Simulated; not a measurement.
An unnamed-code run. Input:

Unnamed-code input:
```yaml
crystal:
  lattice:
    - [3.9976492693, 0.0, 0.0]
    - [-1.9988246347, 3.4620658227, 0.0]
    - [0.0, 0.0, 6.5941061615]
  atoms:
    - { symbol: Ge, position: [0.6666666667, 0.3333333333, 0.0628505336] }
    - { symbol: Ge, position: [0.3333333333, 0.6666666667, 0.9371494664] }
    - { symbol: Ge, position: [0.3333333333, 0.6666666667, 0.5628505336] }
    - { symbol: Ge, position: [0.6666666667, 0.3333333333, 0.4371494664] }
kpoints:
  mp_grid: { grid: [12, 12, 6] }
  band_path:
    path:
      - [[0.0, 0.0, 0.0], [0.5, 0.0, 0.0], [0.3333333333, 0.3333333333, 0.0], [0.0, 0.0, 0.0], [0.0, 0.0, 0.5], [0.5, 0.0, 0.5], [0.3333333333, 0.3333333333, 0.5], [0.0, 0.0, 0.5]]  # Γ-M-K-Γ-A-L-H-A
      - [[0.5, 0.0, 0.5], [0.5, 0.0, 0.0]]  # L-M
      - [[0.3333333333, 0.3333333333, 0.5], [0.3333333333, 0.3333333333, 0.0]]  # H-K
    npoints: 12
basis: { xc_grid: 2 }
hamiltonian:
  xc: pbesol
  pseudopotentials: { kind: paw }
scf:
  n_extra_bands: 8
  convergence: { dr2_threshold: 0.0000000001 }
  occupations: { method: gaussian, width: 0.05 }
checkpoint: { write: metal.run }
output:
  forces: true
  stress: true
  eigenvalues: true
  cutoff_correction: 700 eV
  dos:
    e_range: [-15.0, 12.0]
    de: 0.05
    nscf_kmesh: { grid: [18, 18, 10] }
    projected: { site_lists: { cell: [Ge] } }
```

Output (shortened):

```
Pseudopotentials: kind: paw
Pseudopotential: Ge, paw, valence charge 14
Functional definition: PBEsol
Crystal: 4 atoms, lattice volume = 91.263 Å³
Basis set: ecut = 420 eV, 1763 PW (Γ), exchange–correlation on 54×54×90 points (8 copies of the dense FFT grid, shifted against one another)
Bands: 36, of which v1, the nominal top of the filled ones, is band 28 counted from 1 (27 counted from 0)
Symmetry: 24 space group operations
Space group: P63/mmc (ITA 194), of the structure as read, at distance tolerance 4.5e-5 Å
k-points: 76 of 864
PAW frozen core: Ge, regenerated for the run's functional, and the local potential with it
Initial wavefunctions: pseudopotential atomic-orbital guess
Eigensolver: davidson
Functional: x = pbesol(κ = 0.804, μ = 0.12345679012345678), c = pbesol(β = 0.046)
SCF iter   1: F=—  HF=-17013.926571 eV  |F-HF|=—  |Δ(HF+E_count)|=         —  Δρ=2.25e-3  dr2=5.46e-3  ethr=1.77e-3  ⟨swp⟩=5.9  Hψ=10465  notcnv=0  defer=18
all-band conjugate gradients solve this SCF's bands
preconditioner: auto → Resta (q_TF=auto, 2.515 Å⁻¹)
SCF iter   2: F=—  HF=-17013.923179 eV  |F-HF|=—  |Δ(HF+E_count)|=   3.39e-3  Δρ=1.42e-3  dr2=1.95e-3  ethr=9.74e-6  ⟨swp⟩=2.0  Hψ=5415  notcnv=0  defer=65
SCF iter   3: F=—  HF=-17013.923340 eV  |F-HF|=—  |Δ(HF+E_count)|=   1.60e-4  Δρ=7.18e-4  dr2=2.15e-4  ethr=3.49e-6  ⟨swp⟩=2.0  Hψ=4676  notcnv=0  defer=65
SCF iter   4: F=—  HF=-17013.923043 eV  |F-HF|=—  |Δ(HF+E_count)|=   2.97e-4  Δρ=2.37e-4  dr2=3.18e-5  ethr=3.85e-7  ⟨swp⟩=2.0  Hψ=4676  notcnv=0  defer=65
SCF iter   5: F=—  HF=-17013.922983 eV  |F-HF|=—  |Δ(HF+E_count)|=   5.98e-5  Δρ=1.09e-4  dr2=5.31e-6  ethr=5.69e-8  ⟨swp⟩=2.0  Hψ=4565  notcnv=0  defer=65
SCF iter   6: F=—  HF=-17013.922982 eV  |F-HF|=—  |Δ(HF+E_count)|=   5.08e-7  Δρ=1.89e-5  dr2=1.62e-7  ethr=9.49e-9  ⟨swp⟩=2.0  Hψ=4645  notcnv=0  defer=65
SCF iter   7: F=—  HF=-17013.922982 eV  |F-HF|=—  |Δ(HF+E_count)|=   1.24e-7  Δρ=1.96e-6  dr2=2.13e-9  ethr=2.89e-10  ⟨swp⟩=2.0  Hψ=4676  notcnv=0  defer=65
SCF iter   8: F=—  HF=-17013.922982 eV  |F-HF|=—  |Δ(HF+E_count)|=   1.42e-9  Δρ=9.73e-7  dr2=4.16e-10  ethr=3.81e-12  ⟨swp⟩=2.0  Hψ=3180  notcnv=0  defer=65
SCF iter   9: F=-17013.922982 eV  HF=-17013.922982 eV  |F-HF|=1.46e-11  |Δ(HF+E_count)|=  4.58e-10  Δρ=1.41e-7  dr2=7.90e-12  ethr=1.00e-12  ⟨swp⟩=8.2  Hψ=11043  notcnv=0
SCF 1 converged in 9 iterations: F = -17013.922982 eV  dr2 = 7.90e-12
NSCF: frozen V_eff on 111 k-points
NSCF: frozen V_eff on 222 k-points
SCF converged after 9 iterations
Free energy (F): -17013.922982 eV
Harris-Foulkes:  -17013.922982 eV  (|F-HF|=1.46e-11)
Internal energy: -17013.922736 eV  (E = F + TS)
E sigma→0 (E₀):  -17013.922859 eV
Entropy (-TS):   -0.000246 eV (-0.062 meV/atom)
Estimated correction to a cutoff of 700 eV: -0.005227 eV
Fermi energy:    8.376229 eV
--- Per-component energies (eV) ---
  E_band       = -610.119720
  E_kinetic    = 446.081701
  E_local      = -9925.265890  (includes V_loc(G=0)·N_el)
  E_nonlocal   = 1680.725672
  E_hartree    = 4350.372979
  E_xc         = -299.778159
  E_vxc        = -258.814633  (∫ρ·V_xc dr)
  E_paw        = -7916.686682  (= ΣΔE_a)
  E_vpaw       = -1253.594264  (= ΣTr[D̂ρ^β])
  E_aug_tail   = 0.001402  (compensation charges beyond the density's cutoff)
  E_ewald      = -5353.045504
  E_core_change = 3.671745  (= ΣΔE_core)
  E_smearing   = -0.000246  (= −TS)
  E_closure    =  0.000000  (closes the sum)
  Σ components = -17013.922982   (vs F -17013.922982, Δ=0.00e0)
  [band-id]    e_kinetic+e_local+e_nonlocal+2·e_hartree+e_vxc+e_vpaw+e_augmentation_tail = -610.120054   (vs E_band -610.119720, Δ=-3.34e-4)
--- Forces (eV/Å), atoms counted from 1 ---
  atom   1  Ge     0.00000000     0.00000000    -0.00032516
  atom   2  Ge     0.00000000     0.00000000     0.00032516
  atom   3  Ge     0.00000000     0.00000000    -0.00032516
  atom   4  Ge     0.00000000     0.00000000     0.00032516
  max |Σ_I F_I| component: 3.70e-17 eV/Å
--- Stress (GPa, compression-positive) ---
       -0.002624       0.000000       0.000000
        0.000000      -0.002624       0.000000
        0.000000       0.000000      -0.000178
  P = ⅓ Tr σ = -0.0018 GPa (-0.018 kbar)
  The stress holds the Pulay correction. Without it, at fixed plane waves, as pw.x and ABINIT print it: P = -0.0253 GPa
  The stress includes an estimate of the error left by incomplete SCF convergence (largest component 0.0000 GPa).
--- Band table (eV; the first three rows and the last of 76) ---
  k-point 0: bands = ["-16.5005", "-16.5005", "-16.4627", "-16.4623", "-16.4623", "-16.4491", "-16.4368", "-16.4368", "-16.3844", "-16.3844", "-16.2603", "-16.2603", "-16.2467", "-16.2303", "-16.2270", "-16.2270", "-16.2088", "-16.2088", "-16.1792", "-16.1792", "-4.4104", "-2.3580", "0.7521", "6.9022", "6.9022", "8.2343", "8.2392", "8.3482", "8.5096", "8.5096", "10.6233", "10.6233", "11.1199", "12.9179", "12.9179", "14.3350"]
  k-point 1: bands = ["-16.4986", "-16.4986", "-16.4667", "-16.4667", "-16.4615", "-16.4497", "-16.4320", "-16.4320", "-16.3880", "-16.3880", "-16.2576", "-16.2576", "-16.2459", "-16.2317", "-16.2293", "-16.2293", "-16.2062", "-16.2062", "-16.1809", "-16.1809", "-4.3266", "-2.6255", "1.1889", "6.6873", "6.9762", "6.9762", "8.3294", "8.3309", "8.3309", "9.5293", "10.8016", "10.8016", "11.2015", "12.7224", "12.7224", "14.5945"]
  k-point 2: bands = ["-16.4932", "-16.4932", "-16.4756", "-16.4756", "-16.4583", "-16.4515", "-16.4216", "-16.4216", "-16.3972", "-16.3972", "-16.2509", "-16.2509", "-16.2436", "-16.2354", "-16.2350", "-16.2350", "-16.2001", "-16.2001", "-16.1857", "-16.1857", "-4.0783", "-3.1596", "2.2261", "5.0801", "7.1919", "7.1919", "7.9406", "7.9406", "8.5961", "9.5069", "11.2157", "11.2157", "12.2630", "12.2630", "12.3066", "15.0944"]
  k-point 75: bands = ["-16.5165", "-16.5165", "-16.4933", "-16.4933", "-16.4273", "-16.4273", "-16.3628", "-16.3628", "-16.3389", "-16.3389", "-16.3220", "-16.3220", "-16.2863", "-16.2863", "-16.2554", "-16.2554", "-16.1818", "-16.1818", "-16.1566", "-16.1566", "-1.3001", "-1.3001", "0.2133", "0.2133", "4.0749", "4.0749", "6.3665", "6.3665", "9.5899", "9.5899", "12.4381", "12.4381", "14.1381", "14.1381", "14.9743", "14.9743"]
  band table: 36 of 36 bands, residual norms ≤ 1.0e-3 eV
```

Cost: roughly 40 core-seconds on shared cores.

Space group P6_3/mmc. The workflow started from a Materials Project entry (that database holds measured and hypothetical structures alike); the Crystallography Open Database copy checked does not list it. It is not the phase usual at ambient conditions (space group No. 227). The cell was relaxed with PBEsol under the symmetry of its start; whether a distortion lowers the energy is not shown. Scalar-relativistic: spin–orbit coupling is off unless named, which matters more the heavier the elements.

Potentials: the later of the program's two PAW sets.

The unnamed code is a plane-wave DFT program.
